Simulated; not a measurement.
Ba:
```xyz
2
Lattice="3.5589 -2.5268 0.0000 3.5589 2.5268 0.0000 0.0000 0.0000 7.1453" Properties=species:S:1:pos:R:3 pbc="T T T"
Ba     3.5589    -1.2637     1.7863
Ba     3.5589     1.2637     5.3590
```

Relaxed with r²SCAN+D4. Special points in fractions of this cell's reciprocal vectors: Γ (0.000, 0.000, 0.000); Y (0.500, 0.500, 0.000); F0 (0.376, 0.624, 0.000); Δ0 (-0.376, 0.376, 0.000); Z (0.000, 0.000, 0.500); B0 (-0.376, 0.376, 0.500); G0 (0.376, 0.624, 0.500); T (0.500, 0.500, 0.500); S (0.000, 0.500, 0.000); R (0.000, 0.500, 0.500).

Q: List the band energies nearest the Fermi level at these points for r²SCAN+D4 in a plane-wave PAW code.

A: In eV from the Fermi level; about four levels below and three above (degenerate sets whole), none deeper than 8.9 eV; points with the same levels are listed once.

```csv
k,below,above
Γ,-2.84 -0.84,0.89 1.14 2.11
Y,-0.84 -0.58 -0.58,0.89 1.16 3.50
F0,-0.34 -0.26 -0.24,0.67 0.90 2.94
Z,-1.80 -1.80,1.25 1.25 1.38 1.38
B0,–,0.23 0.23 0.25 0.25
T,-0.24 -0.24,0.13 0.13 1.98 1.98
S,-0.41 -0.41,0.51 0.52 0.97 0.97
R,-0.84 -0.84,0.90 0.90 1.14 1.14
```

Space group Fmmm (nearly bcc (W type)). The cell lies within 0.08 Å of space group Im-3m (bcc (W type)), so the lower symmetry may be a remainder of the relaxation. Symmetry was held in the r²SCAN+D4 relaxation. The pairwise dispersion correction was not fitted to metals. Point labels and valley counts follow the cell and symmetry of the run, lower than the named group. Scalar-relativistic: spin–orbit coupling is off unless named, which matters more the heavier the elements.

Potentials: the later of the program's two PAW sets.
